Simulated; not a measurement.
SrHfN2 in space group R-3m (No. 166; Sr on 3a, Hf on 3b, N on 6c) under volume change, plane-wave PAW HSE06, shape and atoms relaxed at each volume.

| V (Å³/atom) | E − E(relaxed) (meV/atom) | P (GPa) |
|---|---|---|
| 12.948 | 71.5 | 19.40 |
| 13.374 | 30.0 | 11.89 |
| 13.801 | 7.1 | 5.48 |
| 14.228 | 0.0 | 0.00 |
| 14.655 | 6.4 | -4.68 |
| 15.082 | 24.3 | -8.68 |
| 15.509 | 52.1 | -12.09 |

**Question.** What does a third-order Birch–Murnaghan fit give for V₀, B₀ and B′?

**Answer.** V₀ = 14.23 Å³/atom, B₀ = 168 GPa, B′ = 4.2.

The first step of the workflow began from a Materials Project structure, measured or hypothetical; the Crystallography Open Database copy checked does not list it. Whether it is the stable phase at ambient conditions was not checked. Symmetry was held in the HSE06 relaxation; its stability against distortions is not shown here. No spin polarisation was allowed. Spin–orbit coupling is left out wherever it is not named.

Potentials: the later of the program's two PAW sets.
